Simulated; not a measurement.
Crystals of one structure type (diamond) and one family of elements, relaxed and computed with DFT-PBE with PAW potentials.

| crystal | V (Å³/atom) | B₀ by P(V) fit (GPa) |
|---|---|---|
| Os | 21.44 | 205 |
| Ir | 21.58 | ? |
| Re | 22.57 | 178 |
| Ta | 28.40 | 70.3 |
| Au | 29.28 | 53.0 |
| Hf | 34.97 | 29.8 |

**Question.** Fit a straight line to ln B₀ against ln V and predict the withheld value.

**Answer.** Least squares on the 5 shown rows: ln B₀ = -4.06 × ln V + (17.790), with a scatter of 6 %. For Ir this gives 204. The run itself gave 185, further from the line than the typical scatter. Au, one of the fitted rows, lies about as far below the line, so a miss of this size does not mark Ir as a special case.

Typed or built starts, not in the databases checked: Os, diamond; Ir, diamond; Re, diamond; Ta, diamond; Au, diamond; Hf, diamond. Not the usual ambient phase: Os, diamond; Ir, diamond; Re, diamond; Ta, diamond; Au, diamond; Hf, diamond. All cells were relaxed under the symmetry of their starts (and spin orders); stability against distortions was not tested throughout. Rows with no word on spin ran without spin polarisation. Spin–orbit coupling is left out wherever it is not named.

Potentials: the earlier of the program's two PAW sets.
